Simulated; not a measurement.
ReC:
```xyz
2
Lattice="2.8556 0.0000 0.0000 -1.4278 2.4731 0.0000 0.0000 0.0000 2.7947" Properties=species:S:1:pos:R:3 pbc="T T T"
Re     0.0000     0.0000     0.0000
C      1.4278     0.8244     1.3974
```

Relaxed with PBEsol. Special points in fractions of this cell's reciprocal vectors: Γ (0.000, 0.000, 0.000); M (0.500, 0.000, 0.000); K (0.333, 0.333, 0.000); A (0.000, 0.000, 0.500); L (0.500, 0.000, 0.500); H (0.333, 0.333, 0.500).

Question: List the band energies nearest the Fermi level at these points for the unnamed program at the PBEsol with spin–orbit coupling level (PAW).

Answer: In eV from the Fermi level; about four levels below and three above (degenerate sets whole), none deeper than 8.9 eV; points with the same levels are listed once.

```csv
k,below,above
Γ,-5.17 -5.17 -1.60 -1.60,0.48 0.48 0.93 0.93
M,-2.19 -2.19 -0.14 -0.14,2.02 2.02 2.81 2.81
K,-1.63 -1.29 -0.77 -0.06,0.02 0.81 1.47
A,-3.10 -3.10 -2.48 -2.48,1.34 1.34 2.73 2.73
L,-6.12 -6.12 -1.63 -1.63,1.93 1.93 2.64 2.64
H,-3.75 -3.48 -2.87 -2.52,1.81 1.89 4.24
```

Space group P-6m2. A made-up cell: these elements were put on the sites of a structure type; the Crystallography Open Database copy checked does not list it. Whether it is the stable phase at ambient conditions was not checked. The PBEsol relaxation kept the symmetry of its start; of distortions, only those at the zone centre were tested. The run is not spin-polarised.

Potentials: the earlier of the program's two PAW sets. The files were generated under PBE; for other functionals the program regenerates the frozen cores, and for LDA and PBEsol the local potential too.
